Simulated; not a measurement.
A starting guess for Bi₂Se₃:

```yaml
crystal:
  lattice:
    - [4.73940, 0.00000, 0.00000]
    - [-2.36970, 4.10444, 0.00000]
    - [0.00000, 0.00000, 7.38471]
  atoms:
    - { symbol: Bi, position: [0.33333, 0.66667, 0.24670] }
    - { symbol: Bi, position: [0.66667, 0.33333, 0.75330] }
    - { symbol: Se, position: [0.00000, 0.00000, 0.00000] }
    - { symbol: Se, position: [0.33333, 0.66667, 0.64700] }
    - { symbol: Se, position: [0.66667, 0.33333, 0.35300] }
```

Problem. What pressure and largest force component does plane-wave PAW PBEsol find here?

Solution. -0.3 GPa and 0.57 eV/Å.

Problem. Cell and atoms are relaxed under the start's symmetry. What changes?

Solution. The volume grows by 1.1 % and the energy changes by -164 meV/atom; space group P-3m1. Structure at the end of this first relaxation, on a coarse k-mesh:
```yaml
crystal:
  lattice:
    - [4.11704, 0.00000, 0.00000]
    - [-2.05852, 3.56546, 0.00000]
    - [0.00000, 0.00000, 9.89625]
  atoms:
    - { symbol: Bi, position: [0.33333, 0.66667, 0.19365] }
    - { symbol: Bi, position: [0.66667, 0.33333, 0.80635] }
    - { symbol: Se, position: [0.00000, 0.00000, 0.00000] }
    - { symbol: Se, position: [0.33333, 0.66667, 0.64768] }
    - { symbol: Se, position: [0.66667, 0.33333, 0.35232] }
```

The cell is a constructed one: a structure type filled with these elements; neither database checked (COD, Materials Project) lists it. It is not the phase usual at ambient conditions (space group No. 166). The cell was relaxed with PBEsol (later HSE06) under the symmetry of its start; whether a distortion lowers the energy is not shown. Spin–orbit coupling is left out wherever it is not named.

Potentials: the later of the program's two PAW sets.
